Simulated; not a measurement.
Values for one crystal, relaxed and computed with PBEsol in a plane-wave PAW code; other levels are named.

```yaml
volume_per_atom: 13.42 Å³
electronic_character: metallic (no gap)
Pressure derivative B′: 5.0
Density of states at the Fermi level: 0.56 states/eV per atom (mean over ±0.08 eV)
Formation energy from the elements (no fitted shifts): -1.05 eV/atom
Bulk modulus (Birch–Murnaghan fit): 149 GPa
```

Problem. Pick the material that matches.
A. YbNi2P2, I4/mmm (Yb on 2a, P on 4e, Ni on 4d)
B. W2C, P-3m1 (C on 1a, W on 2d)
C. CoSi, P-6m2 (Co on 1a, Si on 1f)
D. TiC, rock salt

Solution. A, YbNi2P2, I4/mmm (Yb on 2a, P on 4e, Ni on 4d)

The workflow started from an entry of the Crystallography Open Database (COD). Its standing as an ambient phase is unchecked. The PBEsol relaxation kept the symmetry of its start; its stability against distortions is not shown here. The workflow began spin-polarised and lost its moments. The 4f shell is in the valence. No Hubbard U is applied. The references are the lowest solids computed at this level, not always the standard phases. Scalar-relativistic: spin–orbit coupling is off unless named, which matters more the heavier the elements.

Potentials: the later of the program's two PAW sets.
